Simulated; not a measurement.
## Calculated with an electronic-structure code: WI, settings compared

Run with:

```bash
dft run input.yaml --threads 1 --pin off --max-ram 2560MiB --backend cpu --events-out ev --progress --plain --runs-dir out
```

input.yaml:

```yaml
crystal:
  lattice:
    - [0.0, 3.17940019, 3.17940019]
    - [3.17940019, 0.0, 3.17940019]
    - [3.17940019, 3.17940019, 0.0]
  atoms:
    - { symbol: W, position: [0.0, 0.0, 0.0] }
    - { symbol: I, position: [0.25, 0.25, 0.25] }
  symmetry: { tolerance: 0.0003 }
kpoints:
  mp_grid: { grid: [5, 5, 5], shift: [0, 0, 0] }
magnetization:
  spin_polarized: false
scf:
  occupations: { method: fermi_dirac }
hamiltonian:
  pseudopotentials: { kind: paw }
  xc: r2scan
basis:
  ecutwfc: 500
output:
  forces: true
  stress: true
  eigenvalues: true
```

Origin of the cell: a known structure type with other elements, at an estimated volume, so it need not be a known compound.

The smearing width isn't typed, so it takes its default of 0.1 eV.

Output of this run (shortened):

```
Pseudopotentials: kind: paw
Pseudopotential: W, paw, valence charge 14, recommended cutoff 500 eV (meta_gga), W.paw
Pseudopotential: I, paw, valence charge 17, recommended cutoff 500 eV (meta_gga), I.paw
Functional definition: r2SCAN
  exchange = r2scan_x(k0 = k0, k1 = k1, a1 = a1)
  correlation = r2scan_c
Crystal: 2 atoms, lattice volume = 64.278 Å³
Basis set: ecut = 500 eV, 1639 PW (Γ), exchange–correlation on 144×144×144 points (64 copies of the dense FFT grid, shifted against one another)
Bands: 20, of which v1, the nominal top of the filled ones, is band 16 counted from 1 (15 counted from 0)
Symmetry: 24 space group operations
Space group: F-43m (ITA 216), of the structure as read, at distance tolerance 1.2e-3 Å
[… 7 lines left out …]
Initial density: superposition of atomic densities (neutral atoms: chi_scale 0, normalization atom), corrected by the library's trained network
Functional: x = r2scan, c = r2scan; τ floored in thin density (d = 2e-4 eV/Å³)
SCF iter   1: F=—  HF=-17920.636421 eV  Δρ=1.46e-2  dr2=1.30e-1  dr2_τ=6.62e-2
SCF iter   2: F=—  HF=-17920.668123 eV  Δρ=5.14e-3  dr2=1.19e-2  dr2_τ=3.25e-3
SCF iter   3: F=—  HF=-17920.671321 eV  Δρ=2.30e-3  dr2=5.49e-3  dr2_τ=7.67e-5
SCF iter   4: F=—  HF=-17920.670117 eV  Δρ=4.75e-4  dr2=2.10e-4  dr2_τ=4.44e-6
SCF iter   5: F=—  HF=-17920.670125 eV  Δρ=1.84e-4  dr2=2.30e-5  dr2_τ=2.44e-6
SCF iter   6: F=—  HF=-17920.670128 eV  Δρ=3.36e-5  dr2=1.32e-6  dr2_τ=1.22e-7
SCF iter   7: F=-17920.670128 eV  HF=-17920.670128 eV  Δρ=7.12e-6  dr2=2.33e-8  dr2_τ=1.15e-8
SCF 1 converged in 7 iterations: F = -17920.670128 eV  dr2 = 2.33e-8
SCF converged after 7 iterations
Free energy (F): -17920.670128 eV
Harris-Foulkes:  -17920.670128 eV  (|F-HF|=1.91e-8)
Internal energy: -17920.571515 eV  (E = F + TS)
E sigma→0 (E₀):  -17920.620822 eV
Entropy (-TS):   -0.098612 eV (-49.306 meV/atom)
Fermi energy:    9.917802 eV
--- Per-component energies (eV) ---
  E_band       = -632.896391
  E_kinetic    = 636.746550
  E_local      = -3197.091487  (includes V_loc(G=0)·N_el)
  E_nonlocal   = -83.887410
  E_hartree    = 1473.631934
  E_xc         = -364.465163
  E_vxc        = -391.905076  (∫ρ·V_xc dr)
  E_paw        = -13435.020784  (= ΣΔE_a)
  E_vpaw       = -565.277210  (= ΣTr[D̂ρ^β])
  E_aug_tail   = -0.000082  (compensation charges beyond the density's cutoff)
  E_vtau       = 21.253161  (kinetic-family band-sum trace: ∫τ·v_τ [+ j·A + Jᵃ·Aᵃ] dr)
  E_ewald      = -2949.970178
  E_core_change = -0.514896  (= ΣΔE_core)
  E_smearing   = -0.098612  (= −TS)
  Σ components = -17920.670128   (vs F -17920.670128, Δ=0.00e0)
--- Forces (eV/Å), atoms counted from 1 ---
  atom   1  W     -0.000000     0.000000     0.000000
  atom   2  I     -0.000000     0.000000     0.000000
  max |Σ_I F_I| component: 2.13e-16 eV/Å
--- Stress (GPa, compression-positive) ---
      -10.464975      -0.000000       0.000000
       -0.000000     -10.464975      -0.000000
        0.000000      -0.000000     -10.464975
  P = ⅓ Tr σ = -10.4650 GPa (-104.650 kbar)
```

The same input was run again with these changes:

1. `scf.occupations.method` fermi_dirac → methfessel_paxton; `scf.occupations.width` default → 0.05; `basis.ecutrho_ratio` default → 8; `scf.algorithm` default → density_mixing
2. `scf.occupations.method` fermi_dirac → tetrahedron_uncorrected
3. `basis.ecutrho_ratio` default → 12
4. `hamiltonian.hubbard` default → { sites: [{ species: W, l: f, u_eff: 4.0 }] }; `scf.max_iter` default → 75

| run | end | SCF iterations | P (GPa) | max force component (eV/Å) | moment (μB) | ΔE(σ→0) (meV/atom) |
| --- | --- | --- | --- | --- | --- | --- |
| base | converged | 7 | -10.46 | 0.000 | – | 0 |
| 1 | converged | 8 | -10.39 | 0.000 | – | -1.47 |
| 2 | converged | 8 | -10.57 | 0.000 | – | 18.90 |
| 3 | converged | 7 | -10.46 | 0.000 | – | 0.00 |
| 4 | input refused | 0 | – | – | – | – |

Energies are compared only where functional, datasets, charge and starting cell are the same.

Caveats of the base run: no moments, though an odd count or open d shells may carry them; no spin-orbit coupling, though heavy elements are present; the k mesh is coarse if the cell is a metal.

The base run took 2.4 s on 1 thread of Intel(R) Xeon(R) 6975P-C (Granite Rapids), with other jobs on the host, peak memory 0.55 GiB, from the program's own first density.
